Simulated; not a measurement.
An unnamed-code run. Input:

Unnamed-code input:
```yaml
crystal:
  lattice:
    - [2.9250212227, 1.6887617903, 5.0248691769]
    - [-2.9250212227, 1.6887617903, 5.0248691769]
    - [0.0, -3.3775235806, 5.0248691769]
  atoms:
    - { symbol: Tl, position: [0.0, 0.0, 0.0] }
    - { symbol: Tl, position: [0.5, 0.5, 0.5] }
    - { symbol: Pd, position: [0.5, 0.5, 0.0] }
    - { symbol: Pd, position: [0.0, 0.5, 0.5] }
    - { symbol: Pd, position: [0.5, 0.0, 0.5] }
    - { symbol: Se, position: [0.214501363, 0.214501363, 0.214501363] }
    - { symbol: Se, position: [0.785498637, 0.785498637, 0.785498637] }
kpoints:
  mp_grid: { grid: [9, 9, 9] }
  band_path:
    path:
      - [[0.0, 0.0, 0.0], [0.5, 0.5, 0.5], [0.758033154, 0.241966846, 0.5]]  # Γ-T-H_2
      - [[0.5, -0.241966846, 0.241966846], [0.5, 0.0, 0.0], [0.0, 0.0, 0.0], [0.370983423, -0.370983423, 0.0]]  # H_0-L-Γ-S_0
      - [[0.629016577, 0.0, 0.370983423], [0.5, 0.0, 0.5], [0.0, 0.0, 0.0]]  # S_2-F-Γ
    npoints: 16
hamiltonian:
  xc: r2scan
  pseudopotentials: { kind: paw }
scf:
  n_extra_bands: 14
  convergence: { dr2_threshold: 0.0000000001 }
  occupations: { method: gaussian, width: 0.05 }
checkpoint: { write: metal.run }
output:
  forces: true
  stress: true
  eigenvalues: true
  cutoff_correction: 700 eV
  dos:
    e_range: [-15.0, 12.0]
    de: 0.05
    nscf_kmesh: { grid: [13, 13, 13] }
    projected: { site_lists: { cell: [Pd, Se, Tl] } }
```

Output (shortened):

```
Pseudopotentials: kind: paw
Pseudopotential: Tl, paw, valence charge 13
Pseudopotential: Pd, paw, valence charge 18
Pseudopotential: Se, paw, valence charge 16
Functional definition: r2SCAN
Crystal: 7 atoms, lattice volume = 148.927 Å³
Basis set: ecut = 500 eV, 3793 PW (Γ), exchange–correlation on 180×180×180 points (64 copies of the dense FFT grid, shifted against one another)
Bands: 70, of which v1, the nominal top of the filled ones, is band 56 counted from 1 (55 counted from 0)
Symmetry: 12 space group operations
Space group: R-3m (ITA 166), of the structure as read, at distance tolerance 5.3e-5 Å
k-points: 85 of 729
PAW frozen core: Tl, regenerated for the run's functional
PAW frozen core: Pd, regenerated for the run's functional
PAW frozen core: Se, regenerated for the run's functional
Initial wavefunctions: pseudopotential atomic-orbital guess
Eigensolver: davidson
Functional: x = r2scan, c = r2scan; τ floored in thin density (d = 2e-4 eV/Å³)
SCF iter   1: F=—  HF=-54833.445553 eV  |F-HF|=—  |Δ(HF+E_count)|=         —  Δρ=1.07e-2  dr2=1.22e-1  dr2_τ=5.40e-2  ethr=1.77e-3  ⟨swp⟩=5.4  Hψ=21481  notcnv=0  defer=152
all-band conjugate gradients solve this SCF's bands
preconditioner: auto → Kerker (q_TF=auto, 2.602 Å⁻¹)
SCF iter   2: F=—  HF=-54833.465863 eV  |F-HF|=—  |Δ(HF+E_count)|=   2.03e-2  Δρ=5.28e-3  dr2=1.99e-2  dr2_τ=2.40e-3  ethr=1.09e-4  ⟨swp⟩=2.4  Hψ=10008  notcnv=0  defer=520
SCF iter   3: F=—  HF=-54833.464920 eV  |F-HF|=—  |Δ(HF+E_count)|=   9.43e-4  Δρ=2.06e-3  dr2=7.15e-3  dr2_τ=5.02e-4  ethr=1.78e-5  ⟨swp⟩=2.2  Hψ=8717  notcnv=0  defer=520
SCF iter   4: F=—  HF=-54833.464264 eV  |F-HF|=—  |Δ(HF+E_count)|=   6.56e-4  Δρ=5.86e-4  dr2=8.72e-4  dr2_τ=1.43e-5  ethr=6.39e-6  ⟨swp⟩=2.4  Hψ=7401  notcnv=0  defer=520
SCF iter   5: F=—  HF=-54833.464400 eV  |F-HF|=—  |Δ(HF+E_count)|=   1.36e-4  Δρ=2.30e-4  dr2=6.31e-5  dr2_τ=5.09e-6  ethr=7.78e-7  ⟨swp⟩=2.0  Hψ=8318  notcnv=0  defer=520
SCF iter   6: F=—  HF=-54833.464398 eV  |F-HF|=—  |Δ(HF+E_count)|=   1.80e-6  Δρ=9.51e-5  dr2=1.41e-5  dr2_τ=4.35e-7  ethr=5.63e-8  ⟨swp⟩=2.0  Hψ=9164  notcnv=0  defer=520
SCF iter   7: F=—  HF=-54833.464403 eV  |F-HF|=—  |Δ(HF+E_count)|=   5.19e-6  Δρ=3.70e-5  dr2=2.39e-6  dr2_τ=6.76e-8  ethr=1.26e-8  ⟨swp⟩=2.0  Hψ=9169  notcnv=0  defer=520
SCF iter   8: F=—  HF=-54833.464439 eV  |F-HF|=—  |Δ(HF+E_count)|=   3.59e-5  Δρ=9.64e-6  dr2=2.31e-7  dr2_τ=8.45e-9  ethr=2.14e-9  ⟨swp⟩=2.0  Hψ=8316  notcnv=0  defer=520
SCF iter  12: F=-54833.464439 eV  HF=-54833.464439 eV  |F-HF|=0.00e0  |Δ(HF+E_count)|=  1.46e-11  Δρ=9.63e-8  dr2=1.90e-11  dr2_τ=2.99e-12  ethr=1.00e-12  ⟨swp⟩=10.0  Hψ=25914  notcnv=0
SCF 1 converged in 12 iterations: F = -54833.464439 eV  dr2 = 1.90e-11
NSCF: frozen V_eff on 115 k-points
NSCF: frozen V_eff on 231 k-points
SCF converged after 12 iterations
Free energy (F): -54833.464439 eV
Harris-Foulkes:  -54833.464439 eV  (|F-HF|=0.00e0)
Internal energy: -54833.461175 eV  (E = F + TS)
E sigma→0 (E₀):  -54833.462807 eV
Entropy (-TS):   -0.003264 eV (-0.466 meV/atom)
Estimated correction to a cutoff of 700 eV: -0.017020 eV
Fermi energy:    12.486409 eV
--- Per-component energies (eV) ---
  E_band       = -1460.455004
  E_kinetic    = 2456.660004
  E_local      = -14216.909535  (includes V_loc(G=0)·N_el)
  E_nonlocal   = 101.505893
  E_hartree    = 6266.034889
  E_xc         = -1113.384261
  E_vxc        = -1220.705941  (∫ρ·V_xc dr)
  E_paw        = -35556.425412  (= ΣΔE_a)
  E_vpaw       = -1198.724854  (= ΣTr[D̂ρ^β])
  E_aug_tail   = -0.000050  (compensation charges beyond the density's cutoff)
  E_vtau       = 85.649830  (kinetic-family band-sum trace: ∫τ·v_τ [+ j·A + Jᵃ·Aᵃ] dr)
  E_ewald      = -12768.136425
  E_core_change = -2.806278  (= ΣΔE_core)
  E_smearing   = -0.003264  (= −TS)
  E_closure    =  0.000000  (closes the sum)
  Σ components = -54833.464439   (vs F -54833.464439, Δ=0.00e0)
  [band-id]    e_kinetic+e_local+e_nonlocal+2·e_hartree+e_vxc+e_vpaw+e_augmentation_tail+e_vtau = -1460.454873   (vs E_band -1460.455004, Δ=1.31e-4)
--- Forces (eV/Å), atoms counted from 1 ---
  atom   1  Tl     0.00000000     0.00000000     0.00000000
  atom   2  Tl     0.00000000     0.00000000     0.00000000
  atom   3  Pd     0.00000000     0.00000000     0.00000000
  atom   4  Pd     0.00000000     0.00000000     0.00000000
  atom   5  Pd     0.00000000     0.00000000     0.00000000
  atom   6  Se     0.00000000     0.00000000     0.00055397
  atom   7  Se     0.00000000     0.00000000    -0.00055397
  max |Σ_I F_I| component: 2.31e-18 eV/Å
--- Stress (GPa, compression-positive) ---
       -0.000537       0.000000       0.000000
        0.000000      -0.000537       0.000000
        0.000000       0.000000       0.005233
  P = ⅓ Tr σ = 0.0014 GPa (0.014 kbar)
  The stress holds the Pulay correction. Without it, at fixed plane waves, as pw.x and ABINIT print it: P = -0.0906 GPa
  The stress includes an estimate of the error left by incomplete SCF convergence (largest component  0.0000 GPa …
--- Band table (eV; the first three rows and the last of 85) ---
  k-point 0: bands = ["-74.2628", "-74.2499", "-74.2499", "-39.4596", "-39.3765", "-39.3765", "-39.1142", "-39.1022", "-39.1022", "-39.0331", "-39.0276", "-39.0276", "-36.2532", "-36.2532", "-36.2489", "-36.2478", "-36.2478", "-36.2476", "-36.2447", "-36.2447", "-36.2443", "-36.2443", "-1.9360", "-0.6741", "0.6161", "0.6161", "0.6311", "0.7129", "0.7129", "0.8366", "0.8366", "0.8427", "0.9358", "0.9358", "4.9222", "6.2355", "6.7436", "7.1445", "7.1445", "8.7880", "8.7880", "9.0963", "9.2494", "9.7679", "9.7679", "9.8983", "9.8983", "10.3711", "10.3787", "10.3787", "10.6282", "10.6282", "11.5818", "11.8689", "11.9724", "12.1892", "12.1892", "12.3996", "12.3996", "12.8819", "17.2334", "17.2334", "17.5904", "17.6227", "17.6227", "19.6638", "22.3496", "22.8962", "22.8962", "23.5167"]
  k-point 1: bands = ["-74.2625", "-74.2503", "-74.2499", "-39.4570", "-39.3783", "-39.3762", "-39.1126", "-39.1017", "-39.1003", "-39.0348", "-39.0305", "-39.0281", "-36.2532", "-36.2531", "-36.2491", "-36.2479", "-36.2478", "-36.2476", "-36.2447", "-36.2447", "-36.2443", "-36.2443", "-1.8993", "-0.7266", "0.6231", "0.6261", "0.6420", "0.7169", "0.7239", "0.8363", "0.8433", "0.8478", "0.9326", "0.9331", "4.9582", "6.2287", "6.7592", "7.1671", "7.1841", "8.7711", "8.8218", "8.9387", "9.1063", "9.5407", "9.7465", "9.9198", "10.0770", "10.3651", "10.4292", "10.4352", "10.5147", "10.5662", "11.1483", "11.3239", "11.9144", "12.1773", "12.2696", "12.7577", "12.9455", "13.5438", "16.7981", "17.0557", "17.4070", "17.9767", "18.0377", "19.9420", "22.0306", "22.5561", "22.8677", "23.4716"]
  k-point 2: bands = ["-74.2615", "-74.2513", "-74.2499", "-39.4499", "-39.3834", "-39.3757", "-39.1092", "-39.0992", "-39.0945", "-39.0406", "-39.0387", "-39.0287", "-36.2530", "-36.2527", "-36.2494", "-36.2480", "-36.2478", "-36.2477", "-36.2447", "-36.2447", "-36.2444", "-36.2443", "-1.7946", "-0.8625", "0.6324", "0.6525", "0.6729", "0.7275", "0.7472", "0.8351", "0.8455", "0.8732", "0.9239", "0.9283", "5.0629", "6.1426", "6.8332", "7.2980", "7.3040", "8.6159", "8.7562", "8.8834", "8.9024", "9.1564", "9.5566", "9.9255", "9.9316", "10.2547", "10.2762", "10.3988", "10.5640", "10.5696", "10.8640", "10.9672", "11.8740", "12.2067", "12.4388", "13.4179", "13.4515", "14.7594", "16.1544", "16.8390", "17.3015", "18.6412", "18.7678", "20.0311", "21.4995", "22.3985", "22.4588", "23.1840"]
  k-point 84: bands = ["-74.2624", "-74.2503", "-74.2499", "-39.4570", "-39.3783", "-39.3762", "-39.1128", "-39.1018", "-39.1003", "-39.0348", "-39.0305", "-39.0281", "-36.2528", "-36.2527", "-36.2490", "-36.2482", "-36.2482", "-36.2476", "-36.2447", "-36.2447", "-36.2444", "-36.2444", "-1.3784", "-1.3103", "0.6382", "0.6421", "0.6965", "0.7558", "0.7565", "0.8692", "0.8759", "0.9025", "0.9040", "0.9212", "4.8069", "6.2794", "7.1631", "7.3869", "7.5432", "8.1070", "8.6968", "8.7056", "8.8880", "8.9359", "9.1278", "9.4091", "9.6192", "9.6911", "10.2362", "10.3564", "10.4212", "10.5531", "10.5768", "11.4734", "12.4458", "12.7144", "12.9413", "13.9097", "14.8228", "15.8252", "16.7683", "17.1333", "17.2469", "18.1876", "19.3195", "19.5705", "20.4654", "20.5739", "21.4317", "22.4459"]
  band table: 70 of 70 bands, residual norms ≤ 1.0e-3 eV
```

Cost: roughly 8 core-minutes on shared cores.

The first step of the workflow began from a Materials Project structure, measured or hypothetical; the Crystallography Open Database copy checked does not list it. Whether it is the stable phase at ambient conditions was not checked. Symmetry was held in the r²SCAN relaxation; its stability against distortions is not shown here. No spin polarisation was allowed. Spin–orbit coupling is left out wherever it is not named.

Potentials: the later of the program's two PAW sets.

The unnamed code is a plane-wave DFT program.
